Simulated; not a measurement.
CaS:
```cif
data_Ca4S4
_chemical_formula_sum 'Ca4 S4'
_space_group_name_H-M_alt 'Fm-3m'
_space_group_IT_number 225
_space_group_name_Hall '-F 4 2 3'
_cell_length_a 5.69577
_cell_length_b 5.69577
_cell_length_c 5.69577
_cell_angle_alpha 90.000
_cell_angle_beta 90.000
_cell_angle_gamma 90.000
loop_
_atom_site_label
_atom_site_type_symbol
_atom_site_symmetry_multiplicity
_atom_site_Wyckoff_symbol
_atom_site_fract_x
_atom_site_fract_y
_atom_site_fract_z
_atom_site_occupancy
Ca1 Ca 4 a 0.00000 0.00000 0.00000 1
S1 S 4 b 0.50000 0.50000 0.50000 1
```
(The calculation used a cell of 2 atoms; values per cell refer to that cell.)

This is the r²SCAN-relaxed structure.

**Question.** All from r²SCAN (plane waves, PAW), unless another level is named. Predict the electron effective mass.

**Answer.** 0.31, 0.31, 1.4 mₑ (principal values).

**Question.** Predict the formation energy from the elements (no fitted shifts).

**Answer.** -237 kJ/mol of atoms.

**Question.** Next, the hole effective mass, band 3 of 3 at the edge?

**Answer.** 0.24 along [100], 0.27 along [110], 0.29 along [111] (mₑ).

**Question.** Predict the hole effective mass, band 1 of 3 at the edge.

**Answer.** 1.2 along [100], 1.2 along [110], 0.88 along [111] (mₑ).

The r²SCAN relaxation kept the symmetry of its start; phonons on a q-mesh show no instability. The references are the lowest solids computed at this level, not always the standard phases.

Potentials: the later of the program's two PAW sets.

Edges and masses are those of Kohn–Sham bands, whose gap is no quasiparticle gap.
